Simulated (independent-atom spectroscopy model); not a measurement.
Calculated for a thin film: kinematic factor at the mean atomic weight, Rutherford cross section in the laboratory frame with L'Ecuyer screening, area = atoms × cross section. Energy loss, isotope splitting and nuclear resonances are left out, resolution is ideal, and atoms about as light as the ion give no peak. Conditions: 1 MeV ⁴He ions, scattering angle 170°.

Task: Which composition gives this spectrum?

```csv
energy (keV),relative intensity
214,0.90
253,0.69
836,36.0
861,100.0
```

In this model the signal per atom, relative to the largest, is 0.00900 for the peak at 214, 0.0137 for the peak at 253, 0.720 for the peak at 836, 1.00 for the peak at 861.

A. Y₂B₃Pd₄C
B. Y₂B₄Pd₄C
C. YB₂Pd₂C
D. Y₂B₂Pd₃C

Result: C. Assignments: 214 B, 253 C, 836 Y, 861 Pd. Intensity over signal per atom gives B 0.90/0.00900 ≈ 100, C 0.69/0.0137 ≈ 50, Y 36.0/0.720 ≈ 50, Pd 100.0/1.00 ≈ 100, in the ratio 2 : 1 : 1 : 2.
